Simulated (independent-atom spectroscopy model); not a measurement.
X-ray reflectivity of Zr / GaN

Calculated: specular X-ray reflectivity by Parratt recursion with Névot-Croce roughness and Henke factors; no beam divergence or background; θ is the grazing angle of incidence, not 2θ. Photon energy 8047.8 eV; layers from the top.

```
layer  density (g/cm³)  thickness (nm)  roughness of its top (nm)
   Zr             5.66            6.01                       0.19
  GaN             6.15       substrate                       0.53
```

```tsv
θ (°)	log₁₀ R
0.1	-0.02
0.15	-0.02
0.2	-0.04
0.25	-0.05
0.3	-0.09
0.35	-0.65
0.4	-1.29
0.45	-1.63
0.5	-1.85
0.55	-2.01
0.6	-2.14
0.65	-2.27
0.7	-2.39
0.75	-2.52
0.8	-2.65
0.85	-2.79
0.9	-2.93
0.95	-3.06
1	-3.19
1.05	-3.31
1.1	-3.40
1.15	-3.48
1.2	-3.54
1.25	-3.59
1.3	-3.64
1.35	-3.69
1.4	-3.74
1.45	-3.81
1.5	-3.88
1.55	-3.95
1.6	-4.03
1.65	-4.11
1.7	-4.19
1.75	-4.26
1.8	-4.32
1.85	-4.37
1.9	-4.41
1.95	-4.45
2	-4.49
2.05	-4.52
```

The reflectivity stays below one half from 0.35° on. Away from its ends the grid shows no minima deeper than 0.02 in log₁₀ R, and log₁₀ R is -4.5 at 2.05°.
